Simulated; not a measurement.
## Ca₃GeN: settings compared

Run with:

```bash
dft run input.yaml --threads 1 --pin off --max-ram 2560MiB --backend cpu --events-out ev --progress --plain --runs-dir out
```

Input:

```yaml
crystal:
  lattice:
    - [4.7524852, -0.00389975, -0.0026979]
    - [-0.00389975, 4.74882761, 0.002829]
    - [-0.0026979, 0.002829, 4.76937612]
  atoms:
    - { symbol: "N", position: [0.518446, 0.452707, 0.503045] }
    - { symbol: Ge, position: [0.967843, 0.005835, 0.016518] }
    - { symbol: Ca, position: [0.996528, 0.516006, 0.511944] }
    - { symbol: Ca, position: [0.493414, 0.020388, 0.535338] }
    - { symbol: Ca, position: [0.502811, 0.50881, 0.024712] }
kpoints:
  mp_grid: { grid: [4, 4, 4], shift: [0.0, 0.5, 0.5] }
magnetization:
  spin_polarized: false
scf:
  occupations: { method: methfessel_paxton, width: 0.0705 }
hamiltonian:
  pseudopotentials: { kind: paw }
  xc: r2scan
basis:
  ecutwfc: 500
output:
  forces: true
  stress: true
  eigenvalues: true
```

Origin of the cell: a known structure type with other elements, at an estimated volume, so it need not be a known compound.

Output of this run (shortened):

```
Pseudopotentials: kind: paw
Pseudopotential: N, paw, valence charge 5, recommended cutoff 500 eV (meta_gga), N.paw
Pseudopotential: Ge, paw, valence charge 14, recommended cutoff 500 eV (meta_gga), Ge.paw
Pseudopotential: Ca, paw, valence charge 10, recommended cutoff 500 eV (meta_gga), Ca.paw
Functional definition: r2SCAN
  exchange = r2scan_x(k0 = k0, k1 = k1, a1 = a1)
  correlation = r2scan_c
Crystal: 5 atoms, lattice volume = 107.639 Å³
Basis set: ecut = 500 eV, 2769 PW (Γ), exchange–correlation on 144×144×144 points (64 copies of the dense FFT grid, shifted against one another)
Bands: 30, of which v1, the nominal top of the filled ones, is band 25 counted from 1 (24 counted from 0)
Symmetry: 1 space group operations
[… 11 lines left out …]
Initial density: superposition of atomic densities (neutral atoms: chi_scale 0, normalization atom), corrected by the library's trained network
Functional: x = r2scan, c = r2scan; τ floored in thin density (d = 2e-4 eV/Å³)
SCF iter   1: F=—  HF=-10156.393556 eV  Δρ=7.61e-3  dr2=9.06e-2  dr2_τ=9.99e-2
SCF iter   2: F=—  HF=-10156.591734 eV  S|Δr|=    0.00e0  Δρ=4.37e-3  dr2=3.39e-2  dr2_τ=4.64e-4  defer=34
SCF iter   3: F=—  HF=-10156.585834 eV  S|Δr|=    0.00e0  Δρ=1.88e-3  dr2=6.58e-3  dr2_τ=2.29e-4  defer=34
SCF iter   4: F=—  HF=-10156.584835 eV  S|Δr|=    0.00e0  Δρ=8.69e-4  dr2=1.15e-3  dr2_τ=2.19e-4  defer=34
SCF iter   5: F=—  HF=-10156.584702 eV  S|Δr|=    0.00e0  Δρ=3.42e-4  dr2=1.63e-4  dr2_τ=1.42e-5  defer=34
SCF iter   6: F=—  HF=-10156.584722 eV  S|Δr|=    0.00e0  Δρ=1.16e-4  dr2=2.03e-5  dr2_τ=1.09e-6  defer=34
SCF iter   7: F=—  HF=-10156.584726 eV  S|Δr|=    0.00e0  Δρ=4.49e-5  dr2=4.57e-6  dr2_τ=2.40e-7  defer=34
SCF iter   8: F=—  HF=-10156.584726 eV  S|Δr|=    0.00e0  Δρ=1.01e-5  dr2=2.27e-7  dr2_τ=3.84e-9  defer=34
SCF iter   9: F=-10156.584726 eV  HF=-10156.584726 eV  S|Δr|=    0.00e0  Δρ=3.21e-6  dr2=1.64e-8  dr2_τ=5.67e-10
SCF 1 converged in 9 iterations: F = -10156.584726 eV  dr2 = 1.64e-8
SCF converged after 9 iterations
Stability not checked: this state was not tested for a lower state beside it, because cold or Methfessel-Paxton smearing, or corrected tetrahedra, fill the levels in a way that the test cannot read (fill_not_monotonic; […]
Free energy (F): -10156.584726 eV
Harris-Foulkes:  -10156.584726 eV  (|F-HF|=5.45e-9)
Internal energy: -10156.585089 eV  (E = F + TS)
E sigma→0 (E₀):  -10156.584817 eV
Entropy (-TS):   0.000364 eV (0.073 meV/atom)
Fermi energy:    7.587737 eV
--- Per-component energies (eV) ---
  E_band       = -551.070355
  E_kinetic    = 1081.420081
  E_local      = -4710.317524  (includes V_loc(G=0)·N_el)
  E_nonlocal   = 654.100038
  E_hartree    = 1822.183195
  E_xc         = -541.015138
  E_vxc        = -737.007135  (∫ρ·V_xc dr)
  E_paw        = -4753.437251  (= ΣΔE_a)
  E_vpaw       = -527.393907  (= ΣTr[D̂ρ^β])
  E_aug_tail   = 0.000019  (compensation charges beyond the density's cutoff)
  E_vtau       = 43.762960  (kinetic-family band-sum trace: ∫τ·v_τ [+ j·A + Jᵃ·Aᵃ] dr)
  E_ewald      = -3707.741184
  E_core_change = -1.777326  (= ΣΔE_core)
  E_smearing   = 0.000364  (= −TS)
  Σ components = -10156.584726   (vs F -10156.584726, Δ=0.00e0)
--- Forces (eV/Å), atoms counted from 1 ---
  atom   1  N     -0.593760     2.540030     0.435069
  atom   2  Ge     0.393571    -0.104169     0.032777
  atom   3  Ca     0.245598    -0.216825     0.048578
  atom   4  Ca    -0.021900    -2.044938    -0.168404
  atom   5  Ca    -0.023508    -0.174063    -0.348025
  max |Σ_I F_I| component: 3.64e-5 eV/Å
--- Stress (GPa, compression-positive) ---
        0.424741       0.450604       0.297563
        0.450604       6.851474      -0.456562
        0.297563      -0.456562       1.757442
  P = ⅓ Tr σ = 3.0112 GPa (30.112 kbar)
```

The same input was run again with these changes:

1. `scf.n_extra_bands` default → 2
2. `scf.algorithm` default → direct_min
3. `scf.algorithm` default → direct_min
4. `scf.occupations.width` 0.0705 → 0.2

```tsv
run	end	SCF iterations	P (GPa)	max force component (eV/Å)	moment (μB)	ΔE(σ→0) (meV/atom)
base	converged	9	3.01	2.540	–	0
1	converged	9	3.01	2.540	–	0.00
2	converged	11	3.01	2.540	–	0.00
3	converged	11	3.01	2.540	–	0.00
4	converged	9	3.02	2.522	–	0.29
```

Energies are compared only where functional, datasets, charge and starting cell are the same.

Caveats of the base run: no moments, though an odd count or open d shells may carry them; the k mesh is coarse if the cell is a metal.

Run 4: wide smearing.

Time of the base run: 32 s on 1 thread of Arm Neoverse V1 (shared host), peak memory 0.54 GiB, from the program's own first density.
